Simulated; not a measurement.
hypothetical Ta₂N (anti-CdI2 type)

```yaml
crystal:
  lattice:
    - [3.07492, 0.00000, 0.00000]
    - [-1.53746, 2.66296, 0.00000]
    - [0.00000, 0.00000, 4.85092]
  atoms:
    - { symbol: N, position: [0.00000, 0.00000, 0.00000] }
    - { symbol: Ta, position: [0.33333, 0.66667, 0.25616] }
    - { symbol: Ta, position: [0.66667, 0.33333, 0.74384] }
```

The volume is varied about the relaxed value V₀ at fixed cell shape. The atoms relax within the cell's symmetry.

Computed with PBE-D3(BJ) (plane waves to 420 eV, PAW, scalar-relativistic). k mesh 17×17×10 (Γ-centred), Fermi-Dirac smearing 0.05 eV. Energies are smeared free energies. Stress and pressure are positive under compression. With the shape held, the modulus is that of even scaling; a crystal free to change shape is softer. Spin-orbit coupling is left out, though Ta is heavy. Ta2N is run without spin polarisation. Ta2N was placed on the CdI2 prototype; in this space group it isn't among the measured cells at hand, so it is a hypothetical phase, unless it forms under other conditions. Ta2N was relaxed with its symmetry unable to fall. The zero of ΔE is the relaxed starting cell. The last digit holds for this mesh only.

```json
[
 {"V (Å³/atom)": "11.916", "ΔE (meV/atom)": "143.7"},
 {"V (Å³/atom)": "12.181", "ΔE (meV/atom)": "88.5"},
 {"V (Å³/atom)": "12.446", "ΔE (meV/atom)": "47.9"},
 {"V (Å³/atom)": "12.711", "ΔE (meV/atom)": "20.5"},
 {"V (Å³/atom)": "12.976", "ΔE (meV/atom)": "4.9"},
 {"V (Å³/atom)": "13.240", "ΔE (meV/atom)": "0.0"},
 {"V (Å³/atom)": "13.505", "ΔE (meV/atom)": "4.6"},
 {"V (Å³/atom)": "13.770", "ΔE (meV/atom)": "withheld"},
 {"V (Å³/atom)": "14.035", "ΔE (meV/atom)": "38.6"},
 {"V (Å³/atom)": "14.300", "ΔE (meV/atom)": "66.2"},
 {"V (Å³/atom)": "14.564", "ΔE (meV/atom)": "99.9"}
]
```

Fit a third-order Birch-Murnaghan form (E₀, V₀, B₀, B₀′ free) to the given rows and predict ΔE at V = 13.770.

Least squares on the 10 given rows: ΔE = E₀ + (9V₀B₀/16)·y²·[2 + (B₀′ − 4)y], y = (V₀/V)^(2/3) − 1, with V₀ = 13.241 Å³/atom, B₀ = 287.4 GPa (160.2 GPa = 1 eV/Å³; the term in eV is multiplied by 1000), B₀′ = 4.40, E₀ = 0.04 meV/atom; root-mean-square residual 0.05 meV/atom. At 13.770 the fit gives 17.7 meV/atom; the calculation gives 17.7 meV/atom, the same to the digits shown. For the pressure the fit gives -10.3 GPa against the computed -10.3 GPa.

(A scan under strain: stresses follow from slopes of the energy per volume, elastic moduli from its curvatures.)
